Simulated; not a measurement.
The relaxed structure here is a generated cell of In: the first start was made by placing the elements on the sites of a structure type, and the end was not matched to a known phase here, so it may be hypothetical. Known forms of In include space group No. 139.

One stationary structure of In. Space group P6/mmm (No. 191). Method: r2SCAN (plane waves to 500 eV, PAW, scalar-relativistic).

```xyz
2
Lattice="5.0094 0.0000 0.0000 -2.5047 4.3383 0.0000 0.0000 0.0000 3.0842" Properties=species:S:1:pos:R:3 pbc="T T T"
In     0.0000     2.8922     0.0000
In     2.5047     1.4461     0.0000
```

```json
{
 "volume_per_atom": "33.51 Å³",
 "band_gap": "no gap (metallic)",
 "Density of states at the Fermi level": "about 0.48 states/eV/atom (0.05 eV Fermi–Dirac broadening, 11×11×15 k-mesh)",
 "shortest_distances": "In–In 2.89 Å",
 "k-mesh": "11×11×15"
}
```

Band energies at high-symmetry points (eV from the Fermi level; labels of this space group; no spin-orbit coupling), from −5 eV up to 2.7 eV:

```json
[
 {"point": "Γ", "energies": "-1.47 -0.53 -0.53"},
 {"point": "M", "energies": "-1.77 0.52"},
 {"point": "K", "energies": "-2.96"},
 {"point": "A", "energies": "-3.25 2.27 2.27 2.27"},
 {"point": "L", "energies": "-3.86 -2.56 -1.88 -0.41 1.02"},
 {"point": "H", "energies": "-3.15 -3.15 -1.16 -1.16 -0.09"}
]
```

No spin polarisation in the result.

The run could not lower the symmetry of its start; a shaken copy of this end point relaxes with r2SCAN to Immm (No. 71), 0.12 eV/atom lower.
